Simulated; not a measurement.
Question: Each is relaxed and computed with r²SCAN in a plane-wave PAW code. Which is the only metal?
A) InSe, P6_3/mmc (In on 4f, Se on 4f)
B) InP, P6_222 (In on 3d, P on 3c)
C) InF3, R-3c (In on 6b, F on 18e)
D) Ti3InC, anti-perovskite

Answer: D, Ti3InC, anti-perovskite. Ti3InC: metal; InF3: gap 5.13 eV (indirect); InSe: gap 0.95 eV (direct); InP: gap 0.41 eV. Typed or built starts, not in the databases checked: InP, P6_222 (In on 3d, P on 3c). Not the usual ambient phase: InP, P6_222 (In on 3d, P on 3c). Standing as an ambient phase not checked: Ti3InC, anti-perovskite; InF3, R-3c (In on 6b, F on 18e). Weakly bound layers, chains or molecules computed without a dispersion correction, so cells and soft constants are ill determined: InSe, P6_3/mmc (In on 4f, Se on 4f). All cells were relaxed under the symmetry of their starts (and spin orders); stability against distortions was not tested throughout. Rows with no word on spin ran without spin polarisation. Spin–orbit coupling is left out wherever it is not named.

Potentials: the earlier of the program's two PAW sets. The files were generated under PBE; for other functionals the program regenerates the frozen cores, and for LDA and PBEsol the local potential too.
